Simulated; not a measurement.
With DFT-PBE with PAW potentials, NbO in the cubic phase (Pm-3m; Nb on 3c, O on 3d) relaxes to a = 4.234 Å. Nb has 4 nearest neighbours from 2.12 Å (square planar); O has 4 nearest neighbours from 2.12 Å (square planar). Against the elements it lies at -2.00 eV/atom, with no fitted shifts.

Electronic character: metallic (no gap).

The workflow started from a Materials Project entry (that database holds measured and hypothetical structures alike); the Crystallography Open Database files this formula in space group No. 221, but the cells were not matched. Whether it is the stable phase at ambient conditions was not checked. The PBE relaxation kept the symmetry of its start; its stability against distortions is not shown here. The run is not spin-polarised. With an odd number of electrons in the cell and no spin polarisation, the count alone makes it a metal. The references are the lowest solids computed at this level, not always the standard phases (solids in place of the gases). Spin–orbit coupling is left out wherever it is not named.

Potentials: the later of the program's two PAW sets.
